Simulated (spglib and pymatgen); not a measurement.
# NaYS2: one structure

NaYS2: trigonal, a = 3.9755 Å, b = 3.9755 Å, c = 19.8026 Å, α = 90.00°, β = 90.00°, γ = 120.00°.

Problem. Give the spacings of the planes (130) and (3 -2 3) and the angle between them.

Solution. d(130) = 0.955 Å, d(3 -2 3) = 1.277 Å, angle between normals 87.1°; both lie in the zone [9 -3 -11].

Problem. Give the spacings of the planes (-1 -1 3) and (3 -2 3) and the angle between them.

Solution. d(-1 -1 3) = 1.903 Å, d(3 -2 3) = 1.277 Å, angle between normals 104.6°; both lie in the zone [3 12 5].

Problem. Give the spacings of the planes (221) and (102) and the angle between them.

Solution. d(221) = 0.993 Å, d(102) = 3.252 Å, angle between normals 33.5°; both lie in the zone [4 -3 -2].

Coordinates from mp-10226 of the Materials Project (computed, not measured). By spglib and pymatgen, symprec 0.01 Å.
